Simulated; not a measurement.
Na2PdC2:
```xyz
5
Lattice="4.5156 0.0000 0.0000 -2.2578 3.9106 0.0000 0.0000 0.0000 5.2611" Properties=species:S:1:pos:R:3 pbc="T T T"
Na     0.0000     2.6071     3.7893
Na     2.2578     1.3035     1.4718
Pd     0.0000     0.0000     0.0000
C      0.0000     0.0000     3.2647
C      0.0000     0.0000     1.9964
```

Relaxed with PBE. Special points in fractions of this cell's reciprocal vectors: Γ (0.000, 0.000, 0.000); M (0.500, 0.000, 0.000); K (0.333, 0.333, 0.000); A (0.000, 0.000, 0.500); L (0.500, 0.000, 0.500); H (0.333, 0.333, 0.500).

### Question
List the band energies nearest the valence-band maximum at these points for the unnamed program at the PBE level (PAW).

### Answer
In eV from the valence-band maximum; about four levels below and three above (degenerate sets whole), none deeper than 8.9 eV; points with the same levels are listed once.

```csv
k,below,above
Γ,-1.91 -1.91 -1.20 -1.20,4.27 6.01 6.01
M,-1.94 -1.43 -0.95 -0.23,2.68 4.84 5.50
K,-2.03 -2.03 -1.11 -1.11 -0.13,3.46 3.46 5.33 5.33
A,-1.19 -1.19 0.00 0.00,3.60 3.63 3.63
L,-0.95 -0.48 -0.26 -0.06,0.84 3.14 5.30
H,-1.16 -1.16 -0.45 -0.19 -0.19,1.69 1.69 6.05 6.05
```

Space group P-3m1. The first step of the workflow began from a Materials Project structure, measured or hypothetical; the Crystallography Open Database copy checked does not list it. Its standing as an ambient phase is unchecked. The PBE relaxation kept the symmetry of its start; whether a distortion lowers the energy is not shown. The run is not spin-polarised. Spin–orbit coupling is left out wherever it is not named.

Potentials: the later of the program's two PAW sets.
